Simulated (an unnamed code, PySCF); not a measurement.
## Data sheet of H2Te (SMILES [TeH2])

**Molecular properties.** Dipole moment: 0.09 D (PBE/def2-TZVPD, PySCF) [1]. Dipole moment: 0.17 D (PBE0/def2-TZVPD, PySCF) [2]. Dipole moment: 0.16 D (r2SCAN/def2-TZVPD, PySCF) [1]. Dipole moment: 0.18 D (r2SCAN/def2-TZVPD, PySCF) [2]. Dipole moment: 0.12 D (ωB97X/def2-TZVPD, PySCF) [1]. Highest occupied level: -5.54 eV (PBE/def2-TZVPD, PySCF) [1]. Highest occupied level: -6.59 eV (PBE0/def2-TZVPD, PySCF) [2]. Highest occupied level: -5.77 eV (r2SCAN/def2-TZVPD, PySCF) [1]. Highest occupied level: -5.78 eV (r2SCAN/def2-TZVPD, PySCF) [2]. Highest occupied level: -8.76 eV (ωB97X/def2-TZVPD, PySCF) [1]. Mean static polarisability: 44.1 bohr³ (PBE0/def2-TZVPD, PySCF) [2]. Mean static polarisability: 44.1 bohr³ (r2SCAN/def2-TZVPD, PySCF) [2]. Mean static polarisability: 44.4 bohr³ (r2SCAN/def2-TZVPD, PySCF) [1]. Mean static polarisability: 44.4 bohr³ (ωB97X/def2-TZVPD, PySCF) [1]. Orbital gap: 3.87 eV (PBE/def2-TZVPD, PySCF) [1]. Orbital gap: 5.82 eV (PBE0/def2-TZVPD, PySCF) [2]. Orbital gap: 4.43 eV (r2SCAN/def2-TZVPD, PySCF) [2]. Orbital gap: 4.35 eV (r2SCAN/def2-TZVPD, PySCF) [1]. Orbital gap: 9.89 eV (ωB97X/def2-TZVPD, PySCF) [1]. Atomisation energy: 142.8 kcal/mol (CCSD(T)/CBS(def2-TZVPP,def2-QZVPP) + [CCSDT(Q) - CCSD(T)]/def2-QZVPP + [CCSDTQ - CCSDT(Q)]/def2-SVP, the unnamed code) [3]. Atomisation energy De: 596.0 kJ/mol (CCSD(T)/CBS(def2-TZVPPD,def2-QZVPPD), the unnamed code) [4]. Vertical ionisation energy (to the doublet): 9.09 eV (CCSD(T)/CBS(def2-TZVPPD,def2-QZVPPD), the unnamed code) [4].

[1] gas phase, geometry PBE-D3(BJ)/def2-TZVPD. [2] gas phase, geometry PBE0-D3(BJ)/def2-TZVPD. [3] electronic, to ground-state atoms. No spin-orbit coupling. [4] geometry B3LYP-D3(BJ)/def2-TZVP (unnamed code). Frozen core, no spin-orbit coupling.

Each value carries the errors of the level beside it; levels differ from row to row.
